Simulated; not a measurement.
TiPbO3 (cubic perovskite, space group No. 221), the unnamed program at the LDA level (PAW), all energies at zero smearing, with the estimated change up to a 700 eV cutoff added, with one set of potentials and settings (totals compare only within such a set). Cell of 5 atoms (1 Pb, 1 Ti, 3 O): -15722.806 eV.

```csv
element,reference phase,E (eV/atom)
Pb,"Fm-3m, 1 atoms in the cell",-11602.3592
Ti,"P6/mmm, 3 atoms in the cell",-2450.3259
O,"C2/m, 4 atoms in the cell, spin-polarised",-552.6518
```

Formation energy per atom, worked out: (-15722.806 − 1×(-11602.3592) − 1×(-2450.3259) − 3×(-552.6518))/5 = -2.433 eV/atom (-235 kJ per mol of atoms), at 0 K, without zero-point energy or fitted corrections.

Space group Pm-3m (cubic perovskite). This is a known high-temperature phase of the composition, computed here at zero pressure and temperature. The cell was relaxed with LDA under the symmetry of its start. At this level the phase is dynamically unstable (imaginary phonons). The run is not spin-polarised. The references are the lowest solids computed at this level, not always the standard phases (solids in place of the gases). Spin–orbit coupling is left out wherever it is not named.

Potentials: the later of the program's two PAW sets.
